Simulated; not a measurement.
KRb₂InCl₆ (space group Fm-3m)

```xyz
10
Lattice="0.0000 5.4440 5.4440 5.4440 0.0000 5.4440 5.4440 5.4440 0.0000" Properties=species:S:1:pos:R:3 pbc="T T T"
K      5.4440     5.4440     5.4440
Rb     8.1661     8.1661     8.1661
Rb     2.7220     2.7220     2.7220
In     0.0000     0.0000     0.0000
Cl     2.5133     5.4440     5.4440
Cl     8.3748     5.4440     5.4440
Cl     5.4440     2.5133     5.4440
Cl     5.4440     8.3748     5.4440
Cl     5.4440     5.4440     2.5133
Cl     5.4440     5.4440     8.3748
```

The slice is a {100} plane (indices of the conventional cell) through the point (0.769, 0.231, 0.769) (fractional), spanned by u = [100] and v = [0 1 -1] in vectors of this cell: u (7.70 Å) and v (7.70 Å, at 90° to u). It covers one period; positions are fractions (u, v).

Method: r2SCAN (plane waves to 500 eV, PAW, scalar-relativistic). k mesh 5×5×5. These are valence fields of a PAW run, semicore shells included where kept as valence: close to a nucleus they are smooth pseudo fields. KRb2InCl6 was relaxed with its symmetry unable to fall. This structure of KRb2InCl6 comes from the Materials Project and wasn't matched to a measured cell, so whether it has been observed is unchecked.

Three fields on this plane, each scaled to ten steps between its own extremes (0 low, 9 high; the total valence density on a logarithmic scale, the potential cut 8 eV below its top; x marks points blanked near nuclei; v = 0 in the bottom row):

Map A
```
|xxxxx620137xxxxxxxx985100269xxxx|
|xxxx84111259xxxxxxx9851001689xxx|
|xxx952111126xxxxxx997400015899xx|
|xx852xxxxx1268xx998762000036899x|
|7742xxxxxxx125777765310000135677|
|3211xxxxxxxx12232211000000001222|
|0011xxxxxxxx11000000000000000000|
|0111xxxxxxxx11100000000000000000|
|4321xxxxxxxx12344321100000012334|
|87521xxxxxx136788775310000246788|
|xx9621xxxx1379xxx99863000047899x|
|xxxx62111137xxxxxx99740001589xxx|
|xxxx85211269xxxxxxx9851001689xxx|
|xxxxx720137xxxxxxxx985100269xxxx|
|xxxxx730048xxxxxxxx985000168xxxx|
|xxxx9720048xxxxxxxx9730000489xxx|
|xxxx97200379xxxxxxx8400000158xxx|
|xxx9861002799xxxxx840001100158xx|
|99997510015899999840015774101589|
|888763000136788874002xxxxx610157|
|55542100001345552001xxxxxxx61013|
|11100000000001100005xxxxxxxx3000|
|00000000000000000017xxxxxxxx6000|
|00000000000000000017xxxxxxxx5000|
|12110000000011210004xxxxxxxx3000|
|666531000024566641016xxxxxx50014|
|9988630001478898851016xxxx510268|
|xx998510026899xx985101365300269x|
|xxx996200379xxxxxx851000000269xx|
|xxxx97200389xxxxxxx8510000169xxx|
|xxxxx730048xxxxxxxx973000048xxxx|
|xxxxx730048xxxxxxxx985100169xxxx|
```

Map B
```
|xxxxx455554xxxxxxxx389999997xxxx|
|xxxx02211220xxxxxxx5899999984xxx|
|xxx000000000xxxxxx489999999972xx|
|xx000xxxxx0000xx157999999999974x|
|5420xxxxxxx003567899999999999987|
|7520xxxxxxxx03678999999999999998|
|7510xxxxxxxx02689999999999999999|
|7510xxxxxxxx02689999999999999999|
|7520xxxxxxxx03678999999999999998|
|54200xxxxxx003456899999999999876|
|xx0000xxxx0000xxx37999999999862x|
|xxxx00000000xxxxxx27999999996xxx|
|xxxx03322330xxxxxxx5899999983xxx|
|xxxxx566664xxxxxxxx379999997xxxx|
|xxxxx678875xxxxxxxx278988986xxxx|
|xxxx1789986xxxxxxxx2788888861xxx|
|xxxx58999983xxxxxxx4676667763xxx|
|xxx4799999972xxxxx356544445652xx|
|23589999999975322455420000345542|
|788999999999987776641xxxxx025667|
|89999999999999988752xxxxxxx03678|
|99999999999999998640xxxxxxxx1578|
|99999999999999988640xxxxxxxx0478|
|99999999999999988640xxxxxxxx0478|
|99999999999999998740xxxxxxxx2578|
|899999999999999887530xxxxxx03678|
|6789999999999876666420xxxx035666|
|xx479999999863xx135553100235553x|
|xxx279999986xxxxxx256654456651xx|
|xxxx48999972xxxxxxx4677777763xxx|
|xxxxx789986xxxxxxxx278888886xxxx|
|xxxxx577774xxxxxxxx278999986xxxx|
```

Map C
```
|xxxxx876678xxxxxxxx975423467xxxx|
|xxxx98777789xxxxxxx8653223579xxx|
|xxx998888889xxxxxx976432234689xx|
|xx998xxxxx9899xx987653211245689x|
|8888xxxxxxx988887765421011345677|
|6778xxxxxxxx87666543210001234556|
|5678xxxxxxxx86655433210000123445|
|5678xxxxxxxx86655443210000123445|
|7778xxxxxxxx87766554321001234566|
|88889xxxxxx988888765421112345678|
|xx9989xxxx9999xxx98653211245789x|
|xxxx98888889xxxxxx97643223568xxx|
|xxxx98766789xxxxxxx8753224579xxx|
|xxxxx866678xxxxxxxx975423467xxxx|
|xxxxx865568xxxxxxxx975433468xxxx|
|xxxx9765568xxxxxxxx9754334679xxx|
|xxxx87544579xxxxxxx8654444578xxx|
|xxx9764345689xxxxx876556555679xx|
|99876533345678999876678887766789|
|776654222345677776667xxxxx876667|
|55543211122345555557xxxxxxx86555|
|44332100011233444458xxxxxxxx7544|
|32221000001122233468xxxxxxxx7533|
|33221100001122333458xxxxxxxx7533|
|44332110012234444457xxxxxxxx7544|
|665443211234556665578xxxxxx86556|
|8776543223456778776678xxxx876677|
|xx986543345789xx987666777766789x|
|xxx986544568xxxxxx976555555689xx|
|xxxx97544679xxxxxxx8654334579xxx|
|xxxxx765568xxxxxxxx975433467xxxx|
|xxxxx865578xxxxxxxx975433468xxxx|
```

Q: Assign the maps to these fields: electron localisation function (ELF); valence electron density; electrostatic potential energy of an electron, from the cell's mean.

A: A is the electron localisation function (ELF); B is the electrostatic potential energy of an electron, from the cell's mean; C is the valence electron density.
